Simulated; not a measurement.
**ScPt5Cl: balancing the decomposition**

The calculation used an electronic-structure code, DFT PBE, scalar-relativistic, plane waves, PAW. All cells share a 420 eV cutoff and Γ-centred k meshes spaced at most about 0.3 Å⁻¹ (about 0.25 or finer for metals, 2π included). No spin polarisation.

Formation energies are uncorrected and refer to the elements' standard structures at the same level (Cl₂ as a molecule).

All energies are static (0 K, no zero-point motion). No dispersion correction is applied, so the spacing and binding between layers, chains or molecules are poorly described (ScCl3 R-3). Spin–orbit coupling, which can matter for Pt, is left out.

A trial structure of ScPt5Cl (reached from: SmGa5Co type (P4/mmm); relaxed: space group P4/mmm (No. 123), a = 3.912 Å, c = 8.593 Å) has a formation energy of -0.320 eV/atom. At its composition the lowest mixture among the elements and 9 reference phases computed alike (others may be missing) consists of these:

```json
{"phase": "Pt (solid)", "source": "element", "ΔE_f (eV/atom)": "0.000"}
{"phase": "ScCl3 (R-3)", "source": "COD", "ΔE_f (eV/atom)": "-2.179"}
{"phase": "ScPt3 (Pm-3m)", "source": "COD", "ΔE_f (eV/atom)": "-1.044"}
```

Question: Write the balanced decomposition and find its energy per atom, per formula unit and per mole of formula units.

Answer: Balancing Sc, Pt and Cl gives 3 ScPt5Cl → 9 Pt + ScCl3 + 2 ScPt3. The left side holds 21 atoms, and the products take 9/21 (Pt), 4/21 (ScCl3) and 8/21 (ScPt3) of them. The mixture therefore lies at 9/21 × (0.000) + 4/21 × (-2.179) + 8/21 × (-1.044) = -0.813 eV/atom. The reaction energy is -0.813 − (-0.320) = -0.493 eV/atom. Times 7 atoms that is -3.451 eV per ScPt5Cl, and times 96.485 it is -333 kJ per mole of ScPt5Cl. Decomposition is downhill, so the trial structure is unstable against this mixture.
